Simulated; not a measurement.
The elements of this relaxed trial crystal are hidden behind letters.

```
lattice vectors (Å)
   7.3672    0.0000    0.0000
  -3.6836    6.3802    0.0000
   0.0000    0.0000    3.6631
fractional positions
X 0.3333 0.6667 0.0000
X 0.6667 0.3333 0.0000
Z 0.5000 0.0000 0.5000
Z 0.0000 0.5000 0.5000
Z 0.5000 0.5000 0.5000
```

These are results of DFT PBE, scalar-relativistic, plane waves, PAW, not measurements. The final run on the 5-atom cell used 420 eV, a Γ-centred 6×6×10 mesh, 0.10 eV smearing and no spin polarisation.

| Property | Result |
| --- | --- |
| Space group | P6/mmm (No. 191) |
| Conventional cell | a = 7.367 Å, c = 3.663 Å |
| Volume per atom | 34.44 Å³ |
| Density | 5.66 g/cm³ |
| Energy over the elements | −1.61 eV/atom |
| Gap on the 6×6×10 mesh of the 5-atom cell | 0 eV (the bands overlap slightly) |

Energies are uncorrected and count from the elements' standard states at the same level.

Problem. X is a lanthanide and Z is a p-block element of period 4. Which elements are they?

Solution. X = Lu, Z = Se, so the formula is Lu2Se3. Density times volume gives a mean mass of 5.66 × 34.44/1.6605 = 117.4 u per atom, and this set has 117.4 u. Lu has 6 Se at 2.81 Å; Se is surrounded by 4 Lu at 2.81 Å and 6 Se at 3.66–3.68 Å. 

The zero gap may come from the functional, which often closes small gaps. Symmetry constrained the relaxation, so the result can be a saddle point.

Wall time of the runs with 5 atoms in the input, where recorded: PBE single point, 9.3 s; PBE cell relaxation (4 runs), 30 s to 5.1 min each. They ran on one thread of Intel Xeon Platinum 8488C (Sapphire Rapids). The times give a sense of scale, and aren't a controlled comparison. The hosts were shared, so the times are rough. The program was a development build.
